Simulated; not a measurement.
Molecular dynamics on a 1×1×1 supercell (4 atoms) of SnGeSe2 (ordering on rocksalt), relaxed with r2SCAN. Forces come from PBEsol: a Langevin thermostat at fixed volume, 600 K, steps of 1.5 fs. Spin polarisation is off, nuclei are classical, and the run is far too short for thermal averages. The structure comes from a prototype and may be hypothetical.

```yaml
crystal:
  lattice:
    - [2.0534186172, 1.1855417914, 6.7341196005]
    - [-2.0534186172, 1.1855417914, 6.7341196005]
    - [0.0, -2.3710835828, 6.7341196005]
  atoms:
    - { symbol: Ge, position: [1.0, 0.0, 0.0] }
    - { symbol: Sn, position: [0.5, 0.5, 0.5] }
    - { symbol: Se, position: [0.2556604464, 0.2556604464, 0.2556604464] }
    - { symbol: Se, position: [0.7443395536, 0.7443395536, 0.7443395536] }
kpoints:
  mp_grid: { grid: [4, 4, 4] }
hamiltonian:
  xc: pbesol
scf:
  occupations: { method: fermi_dirac, width: 0.052 }
md:
  ensemble: nvt_langevin
  temperature: 600
  timestep: 1.5
  n_steps: 20
  initial_velocities: maxwell_boltzmann
  seed: 2154
```

Command: `dft run input.yaml --threads 4 --pin off --max-ram 3686MiB --backend cpu --events-out ev --progress --plain --runs-dir out`. It took 45 s on 4 threads of Arm Neoverse V1, on a shared host; peak host memory 0.51 GiB.

Q: How do temperature and energy develop?

A: The temperature goes from 450 K to 732 K in 30 fs. The first value is 3/4 of the setting, since velocities are drawn without the motion of the centre of mass and T is counted over all atoms. By the last step the atoms have moved 0.12 Å in the root mean square, the drift of the whole cell taken out, 0.17 Å at most.

| step | t (fs) | T (K) | free energy F from step 0 (meV/atom) | kinetic energy (meV/atom) | largest force (eV/Å) |
| --- | --- | --- | --- | --- | --- |
| 0 | 0 | 450 | 0.0 | 58.2 | 0.03 |
| 1 | 1.5 | 511 | 0.0 | 66.0 | 0.05 |
| 2 | 3 | 481 | 0.2 | 62.2 | 0.08 |
| 3 | 4.5 | 482 | 0.3 | 62.3 | 0.11 |
| 4 | 6 | 514 | 0.5 | 66.5 | 0.14 |
| 5 | 7.5 | 523 | 0.8 | 67.6 | 0.17 |
| 6 | 9 | 537 | 1.1 | 69.4 | 0.21 |
| 7 | 10.5 | 535 | 1.5 | 69.2 | 0.24 |
| 8 | 12 | 575 | 1.9 | 74.4 | 0.27 |
| 9 | 13.5 | 683 | 2.5 | 88.3 | 0.30 |
| 10 | 15 | 589 | 3.1 | 76.2 | 0.33 |
| 11 | 16.5 | 582 | 3.7 | 75.2 | 0.36 |
| 12 | 18 | 505 | 4.4 | 65.3 | 0.39 |
| 13 | 19.5 | 529 | 5.1 | 68.3 | 0.41 |
| 14 | 21 | 649 | 5.8 | 83.9 | 0.44 |
| 15 | 22.5 | 715 | 6.5 | 92.4 | 0.46 |
| 16 | 24 | 777 | 7.3 | 100.5 | 0.48 |
| 17 | 25.5 | 793 | 8.3 | 102.5 | 0.50 |
| 18 | 27 | 809 | 9.4 | 104.6 | 0.53 |
| 19 | 28.5 | 775 | 10.6 | 100.1 | 0.55 |
| 20 | 30 | 732 | 11.7 | 94.7 | 0.57 |

Positions (Å) and forces (eV/Å) at step 20:
```
Ge   2.130   1.152   6.800     0.031   0.025  -0.006
Sn   0.014  -0.024  10.130     0.014  -0.050   0.156
Se  -0.151   0.049   5.092     0.478   0.177   0.015
Se   0.077   0.112  14.996    -0.523  -0.151  -0.165
```
